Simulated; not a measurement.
Relaxed-ion elastic tensor of MoW (CsCl type, Pm-3m) in GPa (Voigt order), DFT-PBEsol with PAW potentials; density 14.98 g/cm³, 15.51 Å³ per atom.

```
525  190  190  0.0  0.0  0.0
190  525  190  0.0  0.0  0.0
190  190  525  0.0  0.0  0.0
0.0  0.0  0.0  128  0.0  0.0
0.0  0.0  0.0  0.0  128  0.0
0.0  0.0  0.0  0.0  0.0  128
```

Question: Is the crystal mechanically stable?

Answer: Yes: the smallest eigenvalue of C is 128 GPa.

Question: Work out the Voigt, Reuss and Hill averages.

Answer: K_V = 302, K_R = 302, K_H = 302; G_V = 144, G_R = 141, G_H = 143 GPa.

Question: Give Young's modulus, Poisson's ratio, Pugh's ratio and the universal anisotropy index.

Answer: E = 9KG/(3K + G) = 370 GPa; ν = 0.30; K/G = 2.12 (ductile by the Pugh limit of 1.75); A_U = 5G_V/G_R + K_V/K_R − 6 = 0.09.

Question: Estimate the sound speeds and the Debye temperature.

Answer: v_l = √((K + 4G/3)/ρ) = 5730 m/s, v_t = √(G/ρ) = 3090 m/s, mean 3450 m/s; Θ = (h/k)(3n/4πV)^(1/3) v_m = 411 K.

Question: Give the Zener ratio and Young's modulus along [100], [110] and [111].

Answer: A = 2C44/(C11 − C12) = 0.76; 1/E = S11 − 2(S11 − S12 − S44/2)Γ with Γ = 0, 1/4, 1/3 gives 425, 355, 336 GPa.

Question: Solve the Christoffel equation for the three sound speeds along [100], [110], [111].

Answer: Eigenvalues of C_ijkl n_j n_l equal ρv². In km/s, slowest first: [100] 2.92, 2.92, 5.92; [110] 2.92, 3.35, 5.69; [111] 3.21, 3.21, 5.62.

The start of the workflow was typed in or built on a structure type; neither database checked (COD, Materials Project) lists it. Whether it is the stable phase at ambient conditions was not checked. Symmetry was held in the PBEsol relaxation; of distortions, only those at the zone centre were tested. The run is not spin-polarised. As this level gives no gap, shear constants depend on the k-mesh and smearing (Fermi–Dirac, 0.1 eV here). Scalar-relativistic: spin–orbit coupling is off unless named, which matters more the heavier the elements.

Potentials: the earlier of the program's two PAW sets. The files were generated under PBE; for other functionals the program regenerates the frozen cores, and for LDA and PBEsol the local potential too.
